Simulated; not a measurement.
BeS (zinc blende, F-43m), DFT-LDA with PAW potentials. The conduction-band minimum lies at X, with 3 equivalent valleys. Second derivatives d²E/dk² of the lowest band at one valley (eV·Å²), along Cartesian directions:

```json
[
 {"direction": "[100]", "d²E/dk²": "9.555"},
 {"direction": "[010]", "d²E/dk²": "27.60"},
 {"direction": "[001]", "d²E/dk²": "27.60"},
 {"direction": "[110]", "d²E/dk²": "18.58"},
 {"direction": "[101]", "d²E/dk²": "18.58"},
 {"direction": "[011]", "d²E/dk²": "27.57"}
]
```

Q: Find the principal effective masses, the density-of-states mass and the conductivity mass.

A: Off-diagonal terms follow from H_xy = H[110] − (H_xx + H_yy)/2, and m*/mₑ = 7.620 eV·Å² over each eigenvalue: 0.28, 0.28, 0.80. One valley's DOS mass (m₁m₂m₃)^(1/3) = 0.39, conductivity mass 3/(Σ 1/mᵢ) = 0.35 mₑ.

Q: What effective density of states Nc follows at 300 K for parabolic valleys?

A: Nc = 2.509e19 × 3 × (0.39)^(3/2) ≈ 1.8e19 cm⁻³.

Q: With the computed static dielectric constant 7.14 (mean of the diagonal), estimate a hydrogenic donor's binding energy and radius.

A: E = 13.606 eV × 0.35/7.14² ≈ 93 meV; a = 0.529 Å × ε/m* ≈ 11 Å. Semilocal masses tend to be too small when the gap is underestimated.

Q: With ε∞ = 5.43 and ω_LO = 680 cm⁻¹, what Fröhlich coupling constant follows?

A: α = (1/ε∞ − 1/ε0) √(m* × 13.606 eV/ħω_LO) = 0.33.

The cell was relaxed with LDA under the symmetry of its start.

Potentials: the earlier of the program's two PAW sets. The files were generated under PBE; for other functionals the program regenerates the frozen cores, and for LDA and PBEsol the local potential too.
